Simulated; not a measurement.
ZnSe:
```
ZnSe
1.0
    0.00000     2.83264     2.83264
    2.83264     0.00000     2.83264
    2.83264     2.83264     0.00000
Se Zn
1 1
Cartesian
  4.24896   4.24896   4.24896
  0.00000   0.00000   0.00000
```

Relaxed with r²SCAN.

Question: Give charges and volumes of the independent atoms from Bader basins, DFT-r²SCAN with PAW potentials.

Answer: 

```tsv
atom	Bader charge (e)	Bader volume (Å³)
Se1	-0.83	30.8
Zn2	+0.83	14.7
```

Space group F-43m (zinc blende). The r²SCAN relaxation kept the symmetry of its start; phonons on a q-mesh show no instability.

Potentials: the later of the program's two PAW sets.
